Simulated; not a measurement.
Zn$_{6}$Mo, in the lowest of the structures calculated here: Fm-3m (No. 225), cF28; a = b = c = 7.5779 Å, α = β = γ = 90.00°; Zn 24d (0.000, 0.250, 0.250); Mo 4a (0.000, 0.000, 0.000). Computed with PBEsol (plane waves to 420 eV, PAW, scalar-relativistic). Element references, the lowest calculated here: Mo (Im-3m), Zn (P6₃/mmc).

Total energies (eV/atom, σ → 0; comparable only within this code, potentials and settings):

```json
[
 {"phase": "Zn6Mo (Fm-3m)", "E (eV/atom)": "-3511.855"},
 {"phase": "Mo (Im-3m)", "E (eV/atom)": "-4897.468"},
 {"phase": "Zn (P6₃/mmc)", "E (eV/atom)": "-3280.905"}
]
```

Task: What is the formation energy of this Fm-3m form of Zn6Mo from the elements?

Result: E_f = -3511.855 − [6 × (-3280.905) + 1 × (-4897.468)] / 7 = -0.01 eV/atom (-0.1 eV per formula unit).

Static energies, no anion corrections, no zero-point energy. Values are rounded to 0.01 eV/atom. The compounds carry no spin polarisation.
